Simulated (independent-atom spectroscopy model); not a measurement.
**X-ray reflectivity of In / La / Si₃N₄ / Ni / Si**

Model calculation of the specular X-ray reflectivity by Parratt recursion with Névot-Croce roughness and Henke factors; no beam divergence or background; θ is the grazing angle of incidence, not 2θ. Photon energy 6930.3 eV; layers from the top.

| layer | density (g/cm³) | thickness (nm) | roughness of its top (nm) |
| --- | --- | --- | --- |
| In | 6.34 | 36.9 | 0.31 |
| La | 5.66 | 55.3 | 0.3 |
| Si₃N₄ | 3.16 | 32.3 | 0.86 |
| Ni | 8.77 | 9.06 | 0.44 |
| Si | 2.33 | substrate | 0.72 |

(θ (°), log₁₀ R): (0.060, -0.02), (0.070, -0.02), (0.080, -0.02), (0.090, -0.03), (0.100, -0.03), (0.110, -0.03), (0.120, -0.04), (0.130, -0.04), (0.140, -0.04), (0.150, -0.05), (0.160, -0.05), (0.170, -0.05), (0.180, -0.06), (0.190, -0.06), (0.200, -0.07), (0.210, -0.07), (0.220, -0.08), (0.230, -0.08), (0.240, -0.09), (0.250, -0.09), (0.260, -0.10), (0.270, -0.11), (0.280, -0.11), (0.290, -0.12), (0.300, -0.13), (0.310, -0.14), (0.320, -0.16), (0.330, -0.17), (0.340, -0.19), (0.350, -0.21), (0.360, -0.24), (0.370, -0.28), (0.380, -0.34), (0.390, -0.41), (0.400, -0.51), (0.410, -0.61), (0.420, -0.71), (0.430, -0.77), (0.440, -0.84), (0.450, -0.93)

The reflectivity stays below one half from 0.38° on. Away from its ends the grid shows no minima deeper than 0.02 in log₁₀ R, and log₁₀ R is -0.9 at 0.45°. Above the critical angle this step would barely resolve the fastest fringes.
